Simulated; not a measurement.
MgPt in space group P2_13 (No. 198; Mg on 4a, Pt on 4a) at seven volumes, r²SCAN (plane waves, PAW), atoms relaxed at each in a fixed cubic cell. One row is withheld.

| V (Å³/atom) | P (GPa) |
|---|---|
| 14.591 | 14.71 |
| 15.072 | 8.94 |
| 15.553 | 4.09 |
| 16.034 | 0.00 |
| 16.515 | -3.44 |
| 16.996 | -6.33 |
| 17.477 | ? |

Fit the shown pressures and predict the withheld one.

Third-order Birch–Murnaghan: P = (3/2)B₀(x^(7/2) − x^(5/2))[1 + (3/4)(B′ − 4)(x − 1)] with x = (V₀/V)^(2/3). Least squares on the six rows gives V₀ = 16.034 Å³/atom, B₀ = 124.7 GPa, B′ = 4.72. At V = 17.477, x = 0.9442 and P = -8.77 GPa. The run itself gave -8.77 GPa.

The workflow started from a Materials Project entry (that database holds measured and hypothetical structures alike); the Crystallography Open Database copy checked does not list it. The structure is of the ordered FeSi (B20) type. Its standing as an ambient phase is unchecked. The cell was relaxed with r²SCAN under the symmetry of its start. At this level the phase is mechanically unstable. No spin polarisation was allowed. Spin–orbit coupling is left out wherever it is not named.

Potentials: the later of the program's two PAW sets.
